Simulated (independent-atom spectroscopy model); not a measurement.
Model calculation of the specular X-ray reflectivity by Parratt recursion with Névot-Croce roughness and Henke factors; no beam divergence or background; θ is the grazing angle of incidence, not 2θ. Photon energy 17479.3 eV (λ = 0.7093 Å).

Question: A film of BaTiO₃ lies on Si (density 2.33 g/cm³, roughness 0.27 nm). What thickness, density and surface roughness give this curve?

(θ (°), log₁₀ R): (0.070, -0.01), (0.090, -0.02), (0.110, -0.03), (0.130, -0.06), (0.150, -0.23), (0.170, -1.59), (0.190, -1.04), (0.210, -1.38), (0.230, -2.41), (0.250, -1.81), (0.270, -1.81), (0.290, -2.38), (0.310, -2.87), (0.330, -2.32), (0.350, -2.35), (0.370, -2.89), (0.390, -3.34), (0.410, -2.77), (0.430, -2.74), (0.450, -3.18), (0.470, -3.83), (0.490, -3.20), (0.510, -3.06), (0.530, -3.37), (0.550, -4.14), (0.570, -3.65), (0.590, -3.37), (0.610, -3.53), (0.630, -4.20), (0.650, -4.13), (0.670, -3.68), (0.690, -3.71), (0.710, -4.19), (0.730, -4.65), (0.750, -4.03), (0.770, -3.90), (0.790, -4.20), (0.810, -4.95), (0.830, -4.43), (0.850, -4.13), (0.870, -4.27), (0.890, -4.89), (0.910, -4.91), (0.930, -4.41), (0.950, -4.38), (0.970, -4.80), (0.990, -5.39), (1.010, -4.74), (1.030, -4.55), (1.050, -4.78)

Answer: The curve was made with thickness 22.9 nm, density 5.45 g/cm³ and roughness 0.27 nm. In a fit the fringe spacing fixes the thickness, the fringe contrast, and the critical angle where the film's is the higher one, the density, and the decay at high angle the roughness. Three successive clear minima on this grid, from 0.81° to 0.99°, give λ/(2Δsin θ) ≈ 23 nm without a refraction correction.
